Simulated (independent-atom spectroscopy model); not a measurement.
Line intensities are computed for a thin foil, without absorption or detector efficiency. Only a fixed set of main lines is modelled (Kα, Kβ; from Sc Lℓ, Lη, Lα, Lβ1-4,6,15, Lγ1-3; from Gd Mα and Mβ, which are rough), and Siegbahn partners within 80 eV are merged at their weighted mean. Lines under 0.5 % are left out. Conditions: 120 keV beam, spectrum up to 20 keV.

Question: Every element of the compound shows at least one peak. Which elements are present, and in what ratio?

```
energy (keV)  relative intensity
       1.979                49.0
       2.016                 3.8
       2.052                18.9
       2.120                 1.1
       2.293               100.0
       2.395                35.9
       2.458                0.65
       2.467                 7.9
       2.518                 3.4
       2.623                 1.2
       2.831                 1.2
       8.041                 1.3
       9.167                27.7
      10.510                 1.7
      10.708                10.2
      10.868                 2.1
      10.919                 5.1
      12.513                 2.0
      12.924                0.55
      17.374                12.7
      17.479                24.3
      19.601                 6.2
      19.965                0.94
```

In this model the signal per atom, relative to the largest, is 1.00 for the peak at 1.979, 0.681 for the peak at 2.293.

Answer: Mo₃Ir. Assignments: 1.979 Ir Mα1,2, 2.016 Mo Lℓ, 2.052 Ir Mβ, 2.120 Mo Lη, 2.293 Mo Lα1,2, 2.395 Mo Lβ1, 2.458 Mo Lβ6, 2.467 Mo Lβ3,4, 2.518 Mo Lβ2,15, 2.623 Mo Lγ1, 2.831 Mo Lγ2,3, 8.041 Ir Lℓ, 9.167 Ir Lα1,2, 10.510 Ir Lβ4, 10.708 Ir Lβ1, 10.868 Ir Lβ3, 10.919 Ir Lβ2,15, 12.513 Ir Lγ1, 12.924 Ir Lγ3, 17.374 Mo Kα2, 17.479 Mo Kα1, 19.601 Mo Kβ1,3, 19.965 Mo Kβ2. Intensity over signal per atom gives Ir 49.0/1.00 ≈ 49, Mo 100.0/0.681 ≈ 150, in the ratio 1 : 3.
